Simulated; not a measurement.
# Ti started on a Si site and a Si vacancy, 3.84 Å apart on the ideal sites in diamond Si, 63 atoms, charge −1

The calculation used DFT, PBEsol, PAW, plane waves.

Command:

```sh
dft run in.yaml --threads 2 --pin off --max-ram 20900MiB --runs-dir r --events-out ev --progress --plain --backend cuda --devices 0, --max-vram 18GiB
```

The input less its lattice and atoms (starting moments on atoms near the defect: 1 μB in all):

```yaml
crystal:
  symmetry: { detect: false }
kpoints:
  mp_grid: { grid: [1, 1, 1], shift: [0.25, 0.25, 0.25] }
hamiltonian:
  xc: pbesol
total_charge: -1
magnetization:
  spin_polarized: true
scf:
  occupations: { method: fermi_dirac, width: 0.01 }
relax:
  f_tol: 0.03
  max_steps: 80
  escape_saddle: false
  adjacent_minimum: "off"
output:
  forces: true
  eigenvalues: true
  populations: true
  charged_corrections: { epsilon: 11.7 }
```

Start:

```xyz
63
Lattice="10.8656 0.0000 0.0000 0.0000 10.8656 0.0000 0.0000 0.0000 10.8656" Properties=species:S:1:pos:R:3 pbc="T T T"
Si    0.0188   10.8445    0.0124
Si   10.8547    0.0120    5.4138
Si   10.8332    5.4280    0.0034
Si   10.8486    5.4212    5.4261
Si    5.4272    0.0119    0.0473
Si    5.4264    0.0035    5.4345
Si    5.4414    5.4214   10.8604
Si    1.3682    1.3639    1.3229
Si    1.3275    1.3716    6.7889
Si    1.3524    6.8058    1.3438
Si    1.3320    6.8064    6.8401
Si    6.7888    1.3577    1.3519
Si    6.8281    1.3521    6.8089
Si    6.8048    6.7813    1.3276
Si    6.7654    6.7643    6.8085
Si    2.7034    2.7267    0.0317
Si    2.7546    8.1650   10.8592
Si    2.6818    8.1458    5.4465
Si    8.1764    2.6868   10.8537
Si    8.1355    2.7099    5.4150
Si    8.1443    8.1369    0.0089
Si    8.1472    8.1689    5.4293
Si    4.0948    4.0982    1.3663
Si    4.1103    4.0784    6.7933
Si    4.0957    9.4894    1.3973
Si    4.0798    9.5153    6.8276
Si    9.5081    4.0672    1.3596
Si    9.5129    4.0994    6.8138
Si    9.4853    9.5302    1.3503
Si    9.5151    9.4812    6.7906
Si    2.7119   10.8252    2.7575
Si    2.7163    0.0160    8.1438
Si    2.7254    5.3933    2.6874
Si    2.7174    5.4496    8.1094
Si    8.1612   10.8486    2.7291
Si    8.1476   10.8319    8.1615
Si    8.1405    5.4143    2.7529
Si    8.1281    5.4282    8.1538
Si    4.0612    1.3223    4.0985
Si    4.0813    1.3753    9.5066
Si    4.0638    6.8154    4.1001
Si    4.0700    6.7567    9.5102
Si    9.5278    1.3751    4.0872
Si    9.5140    1.3334    9.5354
Si    9.5315    6.8026    4.0306
Si    9.4846    6.8142    9.4683
Si    0.0311    2.7063    2.7179
Si   10.8507    2.7039    8.1574
Si    0.0401    8.1620    2.7020
Si   10.8521    8.1874    8.1426
Si    5.3904    2.7328    2.7137
Si    5.4196    2.7180    8.1308
Si    5.4748    8.1620    2.6954
Si    5.4064    8.1637    8.1289
Si    1.3767    4.0323    4.0417
Si    1.3394    4.0913    9.5093
Si    1.3431    9.5002    4.0800
Si    1.3216    9.5351    9.5163
Si    6.8049    4.1104    4.0495
Si    6.8001    4.1021    9.5333
Si    6.7862    9.4948    4.0580
Si    6.7574    9.4852    9.5065
Ti    5.4100    5.4167    5.3981
```

Steps:

| step | energy less the first (eV) | largest force component (eV/Å) |
| --- | --- | --- |
| start | 0.000 | 1.492 |
| 1 | -1.035 | 0.611 |
| 2 | -1.383 | 0.746 |
| 3 | -1.703 | 0.794 |
| 4 | -2.003 | 0.522 |
| 5 | -2.235 | 0.292 |
| 6 | -2.412 | 0.457 |
| 7 | -2.612 | 0.702 |
| 8 | -2.826 | 0.885 |
| 9 | -3.065 | 0.956 |
| 10 | -3.294 | 0.755 |
| 11 | -3.474 | 0.297 |
| 12 | -3.602 | 0.213 |
| 13 | -3.630 | 0.248 |
| 14 | -3.651 | 0.158 |
| 15 | -3.668 | 0.088 |
| 16 | -3.670 | 0.054 |
| 17 | -3.670 | 0.058 |
| 18 | -3.671 | 0.004 |
| 19 | -3.671 | 0.004 |

A structure on the way, about -3.29 eV from the start:

```xyz
63
Lattice="10.8656 0.0000 0.0000 0.0000 10.8656 0.0000 0.0000 0.0000 10.8656" Properties=species:S:1:pos:R:3 pbc="T T T"
Si    0.0219    0.0222    0.0208
Si    0.0812    0.0877    5.4664
Si    0.0476    5.4865   10.8509
Si    0.0528    5.4252    5.4366
Si    5.4771    0.0505   10.8520
Si    5.4343    0.0407    5.4439
Si    5.4453    5.4463   10.8207
Si    1.4000    1.4042    1.3553
Si    1.4368    1.4375    6.9382
Si    1.3876    6.8050    1.4129
Si    1.3924    6.8147    6.7752
Si    6.7974    1.3922    1.4107
Si    6.7976    1.4155    6.7745
Si    6.7981    6.8119    1.3381
Si    6.5751    6.5669    6.6472
Si    2.7640    2.7695   10.8548
Si    2.7483    8.1304    0.0190
Si    2.7454    8.1714    5.4190
Si    8.1328    2.7479    0.0220
Si    8.1729    2.7492    5.4175
Si    8.1699    8.1782   10.8596
Si    8.0846    8.0737    5.4820
Si    4.1164    4.1261    1.3797
Si    2.9743    2.9997    6.0192
Si    4.0951    9.5576    1.3738
Si    4.1000    9.5189    6.8077
Si    9.5611    4.0997    1.3617
Si    9.5266    4.1003    6.8048
Si    9.5236    9.5314    1.3709
Si    9.5146    9.5311    6.7561
Si    2.7792    0.1118    2.7672
Si    2.7687   10.8569    8.2326
Si    2.7808    5.4755    2.7939
Si    2.8825    5.3452    7.9013
Si    8.1905    0.0347    2.7532
Si    8.1523    0.0267    8.1370
Si    8.1717    5.4699    2.7151
Si    8.1094    5.4678    8.1156
Si    4.0500    1.5420    4.2267
Si    4.1519    1.4678    9.4446
Si    4.2139    6.7412    4.2333
Si    4.0484    6.7656    9.4466
Si    9.5765    1.4163    4.0857
Si    9.4907    1.3679    9.5462
Si    9.5353    6.8123    4.0823
Si    9.5057    6.8029    9.4759
Si    0.1019    2.7825    2.7617
Si   10.8536    2.7640    8.2347
Si    0.0337    8.2038    2.7522
Si    0.0104    8.1734    8.1369
Si    5.4683    2.7893    2.7894
Si    5.3385    2.9258    7.9126
Si    5.4486    8.1513    2.7449
Si    5.4661    8.0966    8.1153
Si    1.5509    4.0317    4.2160
Si    1.4545    4.1552    9.4477
Si    1.4156    9.5835    4.0914
Si    1.3708    9.4941    9.5453
Si    6.7826    4.2213    4.1791
Si    6.7795    4.0549    9.4551
Si    6.8163    9.5189    4.0853
Si    6.7930    9.5073    9.4735
Ti    4.8206    4.7044    5.7887
```

End:

```
Si Ti
1.0
    10.86558    0.00000    0.00000
     0.00000   10.86558    0.00000
     0.00000    0.00000   10.86558
Si Ti
62 1
Cartesian
  0.0256 0.0430 0.0142
  0.0412 0.0703 5.4669
  0.0922 5.4629 10.8116
  0.0382 5.4795 5.4438
  5.4613 10.8614 0.0443
  5.4358 0.0470 5.4482
  5.4402 5.4692 10.8571
  1.3922 1.4108 1.3600
  1.4673 1.4896 6.7674
  1.3972 6.8215 1.3767
  1.4157 6.8222 6.8187
  6.8197 1.3894 1.3723
  6.7727 1.4427 6.8058
  6.7850 6.8237 1.3829
  6.5786 6.6536 6.6639
  2.7463 2.7849 10.8641
  2.7485 8.1730 0.0045
  2.7480 8.1540 5.4282
  8.1806 2.7504 0.0086
  8.1271 2.7973 5.4410
  8.1590 8.1778 0.0214
  8.0810 8.1035 5.4790
  4.1009 4.1297 1.3898
  2.9176 2.9918 5.5822
  4.1073 9.4774 1.4354
  4.0906 9.5317 6.8028
  9.5739 4.1087 1.3371
  9.5231 4.1341 6.7985
  9.5270 9.5442 1.3672
  9.5001 9.5292 6.7800
  2.7596 0.0600 2.7412
  2.7402 0.0552 8.1555
  2.7688 5.5086 2.7888
  3.0061 5.3734 7.8559
  8.1557 0.0134 2.7492
  8.1649 0.0602 8.1573
  8.1774 5.4609 2.7161
  8.1051 5.4917 8.1249
  4.0783 1.4646 4.1214
  4.1088 1.3920 9.5311
  4.1970 6.5634 4.3914
  4.0616 6.8014 9.4580
  9.5097 1.4050 4.0896
  9.5567 1.4142 9.4975
  9.5147 6.8297 4.0910
  9.5096 6.8104 9.5056
  0.0341 2.7584 2.7488
  0.0634 2.7887 8.1524
  0.0226 8.1894 2.7350
  0.0091 8.1789 8.1633
  5.4835 2.7664 2.7489
  5.3233 2.8487 8.1105
  5.3921 8.0341 2.8743
  5.4735 8.1504 8.1443
  1.4197 4.0967 4.1025
  1.5356 4.1778 9.3729
  1.3912 9.5607 4.0837
  1.3805 9.5476 9.5118
  6.7204 4.2464 4.1366
  6.8032 4.0867 9.4976
  6.7811 9.5069 4.0942
  6.8116 9.5359 9.4982
  5.0684 4.5022 6.1241
```

The run converged.

Time: 45 s of wall time on one NVIDIA H100 with 2 processor threads, on a host shared with other runs; peak host memory 1.3 GiB.

Problem. How much energy did the relaxation gain, and which atom moved most?

Solution. 3.67 eV in 19 steps, from a start with small random displacements; atom 24 (Si) moved 2.02 Å, the median atom 0.07 Å (drift of the whole cell removed).

The moment started at 1 μB and ended at 0.9 μB; no other spin state is shown. The one k point has no symmetry partners, which can distort the end along one axis.
